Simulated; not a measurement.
## Which starts lead to the lowest Nb3B5 cell?

Computed with DFT PBE, scalar-relativistic, plane waves, PAW. Each cell gets a short relaxation within its symmetry: 420 eV, a coarse mesh through Γ, smearing of 0.2 eV, at most 16 steps to 0.08 eV/Å and 0.8 GPa. No spin polarisation. Energies are free energies per atom, good to about 0.1 eV/atom between metallic cells, end volumes are rough, and groups of ends are read at 0.1 Å.

The candidates are structure types from databases with the species swapped, cells proposed by chemical analogy and random cells on Wyckoff sites, with guessed sizes.

```csv
#,made from,sites,V start (Å³/atom)
1,random sites (P4/mmm),"Nb 2f, 1a; B 4j, 1d",11.7
2,random sites (P4mm),"Nb 2c, 1b; B 4d, 1a",11.9
3,Al3Ni5 cell (Cmmm),"Nb 2b, 4j; B 2a, 4e, 4h",10.1
4,random sites (Cmmm),"Nb 4i, 2d; B 8o, 2b",13.5
5,Ti3Pd5 cell (P4/mmm),"Nb 2h, 1b; B 2g, 1a, 2h",11.3
6,Yb3Si5 cell (P-62m),"Nb 3f; B 2d, 3g",13.0
7,random sites (P4/mmm),"Nb 2e, 1a; B 4n, 1b",12.2
8,random sites (Cmmm),"Nb 4l, 2b; B 8n, 2a",11.0
9,random sites (P-43m),"Nb 3d; B 4e, 1b",11.0
10,random sites (Amm2),"Nb 4d, 2b; B 8f, 2b",12.1
11,random sites (P6/mmm),"Nb 2d, 1b; B 4h, 1a",12.3
12,random sites (I4/mmm),"Nb 4e, 2b; B 8f, 2a",12.6
13,proposed by analogy (P-6m2),"Nb 2g, 1b; B 1c, 2h, 2i",10.3
14,Li3Mg5 cell (I4/mmm),"Nb 4c, 2b; B 8f, 2a",14.5
15,Ce3Pd5 cell (P-62m),"Nb 3g; B 3f, 2c",11.3
16,random sites (P6/mmm),"Nb 3g; B 3f, 2e",12.8
17,random sites (P4mm),"Nb 2c, 1a; B 4d, 1b",10.6
18,random sites (R-3m),"Nb 9d; B 9e, 3b, 3a",11.5
19,random sites (P6/mmm),"Nb 2d, 1a; B 2e, 3g",12.3
20,random sites (P6/mmm),"Nb 3f; B 4h, 1b",12.7
21,proposed by analogy (P-62m),"Nb 3g; B 3f, 2c",10.4
22,Fe5Co3 cell (Im-3m),"Nb 6b; B 2a, 8c",10.5
23,random sites (P4/mmm),"Nb 2f, 1a; B 4m, 1b",12.6
24,Ti3Al5 cell (P4/mmm),"Nb 1b, 1c, 1d; B 4i, 1a",11.4
25,random sites (P6/mmm),"Nb 3f; B 3g, 1a, 1b",13.2
26,random sites (Pm-3m),"Nb 3d; B 3c, 1b, 1a",13.3
27,random sites (P-3m1),"Nb 3f; B 2d, 2c, 1b",10.5
28,random sites (P6/mmm),"Nb 3f; B 3g, 2e",10.8
29,random sites (I-43m),"Nb 6b; B 8c, 2a",11.3
30,random sites (Pm-3m),"Nb 3c; B 3d, 1b, 1a",10.5
```

Task: Rank the ends, and say which starts fall together.

Result: The lowest end has space group P-62m (No. 189) and 10.2 Å³/atom; candidates 6, 15 and 21 all fall into it. The lowest start before relaxing, candidate 21, is one of them. 1 other end lies within 0.1 eV/atom of it, so the top isn't resolved yet.

```
 #  E start (eV/atom)  E end (eV/atom)  end group  V end (Å³/atom)       finished  same end as
21               0.02             0.00      P-62m             10.2            yes            -
 6               0.51             0.01      P-62m             10.2            yes           21
15               0.55             0.01      P-62m             10.2            yes           21
13               0.07             0.07      P-6m2             10.1            yes            -
 2               2.13             0.44       P4mm             10.4            yes            -
17               4.37             0.46       P4mm             10.4            yes            2
 7               1.34             0.67     P4/mmm             11.1            yes            -
10               3.03             0.84       Amm2             11.3            yes            -
29               1.10             0.92      I-43m             11.0            yes            -
 8               2.11             0.95       Cmmm             11.6            yes            -
 3               1.16             1.00       Cmmm             10.8            yes            -
 5               1.37             1.03     P4/mmm             10.6            yes            -
 4               2.06             1.10       Cmmm             13.9            yes            -
26               1.20             1.11      Pm-3m             11.8            yes            -
30               1.22             1.11      Pm-3m             11.8            yes           26
18               1.25             1.11      Pm-3m             11.8            yes           26
14               1.69             1.19     I4/mmm             10.9            yes            -
22               1.20             1.19      Im-3m             10.9            yes            -
24               1.33             1.24     P4/mmm             10.8            yes            -
 1               6.97             1.42     P4/mmm             12.3  stopped early            -
27               5.82             1.48     P6/mmm             13.0            yes            -
23               3.43             1.55     P4/mmm             14.5            yes            -
 9               2.41             1.58      P-43m             13.7            yes            -
28               3.54             2.08     P6/mmm             12.9            yes            -
16               2.43             2.11     P6/mmm             13.1            yes           28
20               5.84             2.21     P6/mmm             16.3            yes            -
25               3.79             2.29     P6/mmm             13.2            yes            -
11               4.07             2.41     P6/mmm             14.4            yes            -
12               4.82             2.87     I4/mmm             21.2            yes            -
19               8.37             3.49     P6/mmm             32.2            yes            -
```

Energies count from the lowest end; groups are read at 0.1 Å. Cells stopped early, at the step cap or the time limit, are upper bounds. Ends are matched loosely, so a merged end can be a slightly distorted copy, and ends listed apart can be strained forms of one structure.

The runs shown took about 15 CPU minutes on Intel(R) Xeon(R) Platinum 8175M CPU @ 2.50GHz (Skylake/Cascade Lake), a shared host. Some candidate types were left out of the draw beforehand, so a known form may be missing.
